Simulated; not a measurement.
MgTl:
```yaml
crystal:
  lattice:
    - [3.69458, 0.00000, 0.00000]
    - [0.00000, 3.69458, 0.00000]
    - [0.00000, 0.00000, 3.69458]
  atoms:
    - { symbol: Mg, position: [0.00000, 0.00000, 0.00000] }
    - { symbol: Tl, position: [0.50000, 0.50000, 0.50000] }
```

Relaxed with PBE.

### Question
Which orbitals make up the states near the Fermi level at the PBE level (PAW)?

### Answer
Within 0.5 eV of the Fermi level: Tl 6p 67 %, Mg 3s 13 %, Tl 6s 11 %, outside the projected shells 7 %. Projections are on Löwdin-orthogonalised atomic valence shells; empty p or d shells of many metals are not among them.

### Question
Tabulate the density of states.

### Answer
States/eV per cell of 2 atoms, in 0.25 eV bins, energy from the Fermi level.

```
E (eV)  total  Tl 6p  Tl 6s  Mg 3s
------  -----  -----  -----  -----
-7.85    0.44   0.10   0.26   0.07
-7.60    0.50   0.11   0.31   0.07
-7.35    0.60   0.13   0.40   0.06
-7.10    0.75   0.15   0.54   0.05
-6.85    0.70   0.16   0.50   0.03
-6.60    0.64   0.15   0.46   0.02
-6.35    0.59   0.14   0.43   0.01
-6.10    0.54   0.12   0.40   0.01
-5.85    0.50   0.10   0.38   0.01
-5.60    0.45   0.08   0.37   0.00
-5.35    0.34   0.06   0.27   0.00
-5.10    0.22   0.04   0.18   0.00
-4.85    0.16   0.03   0.13   0.00
-4.60    0.16   0.05   0.09   0.01
-4.35    0.25   0.13   0.07   0.04
-4.10    0.32   0.19   0.06   0.06
-3.85    0.36   0.24   0.04   0.07
-3.60    0.41   0.28   0.03   0.09
-3.35    0.48   0.33   0.04   0.10
-3.10    0.56   0.38   0.05   0.10
-2.85    0.64   0.43   0.07   0.11
-2.60    0.80   0.55   0.09   0.14
-2.35    0.89   0.60   0.11   0.14
-2.10    0.85   0.58   0.12   0.13
-1.85    0.86   0.58   0.13   0.12
-1.60    0.85   0.58   0.12   0.10
-1.35    0.83   0.57   0.12   0.09
-1.10    0.79   0.57   0.11   0.07
-0.85    0.74   0.55   0.10   0.05
-0.60    0.81   0.61   0.10   0.04
-0.35    0.87   0.65   0.11   0.05
-0.10    0.76   0.51   0.09   0.10
0.15     0.80   0.51   0.08   0.14
0.40     0.86   0.53   0.08   0.17
0.65     0.89   0.53   0.07   0.20
0.90     0.92   0.53   0.06   0.22
1.15     0.94   0.54   0.06   0.21
1.40     0.97   0.52   0.05   0.25
1.65     1.03   0.56   0.05   0.25
1.90     0.98   0.54   0.04   0.22
2.15     1.06   0.58   0.04   0.21
2.40     1.12   0.60   0.03   0.19
2.65     1.14   0.59   0.03   0.18
2.90     1.15   0.56   0.02   0.18
3.15     1.08   0.52   0.02   0.16
3.40     1.10   0.51   0.02   0.15
3.65     1.11   0.49   0.02   0.15
3.90     1.05   0.44   0.01   0.14
4.15     1.03   0.41   0.02   0.14
4.40     1.12   0.42   0.02   0.15
4.65     1.16   0.39   0.02   0.15
```

Space group Pm-3m (CsCl type). The workflow started from an entry of the Crystallography Open Database (COD). Its standing as an ambient phase is unchecked. Symmetry was held in the PBE relaxation; its stability against distortions is not shown here. Spin–orbit coupling is left out wherever it is not named.

Potentials: the later of the program's two PAW sets.
